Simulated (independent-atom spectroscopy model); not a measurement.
**Electron backscattering and penetration of LiYb₂InGe₂**

Material: LiYb₂InGe₂, density 7.692 g/cm³ (from a DFT-relaxed cell). Monte Carlo simulation with 6000 electron tracks, free-atom Dirac elastic cross sections and the Joy-Luo stopping power; no straggling, secondaries or channelling.

Beam tilt 45° from the normal.

| beam (keV) | backscatter coefficient | mean exit energy / beam energy | depth holding 99 % of tracks (nm) | median deposition depth (nm) | radius holding 90 % of exits (nm) |
| --- | --- | --- | --- | --- | --- |
| 5 | 0.49 | 0.76 | 140 | 38 | 79 |
| 7 | 0.50 | 0.77 | 230 | 62 | 130 |
| 10 | 0.50 | 0.77 | 400 | 110 | 220 |

Run: 0.59 s of CPU time on 1 thread of Intel(R) Xeon(R) Processor @ 2.60GHz (shared host), peak memory 0.87 GiB.
